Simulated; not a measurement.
Task: BaMoO$_{3}$ (cubic perovskite, Pm-3m) is relaxed with PBE in a plane-wave PAW code. What lattice parameters of the conventional cell result?

Result: a = 4.060 Å.

Task: Is it a metal or does it have a gap at this level?

Result: No gap at this level.

The first step of the workflow began from a Materials Project structure, measured or hypothetical; the Crystallography Open Database copy checked does not list it. Its standing as an ambient phase is unchecked. The cell was relaxed with PBE under the symmetry of its start; of distortions, only those at the zone centre were tested. The run is not spin-polarised. No Hubbard U is applied. Spin–orbit coupling is left out wherever it is not named.

Potentials: the later of the program's two PAW sets.
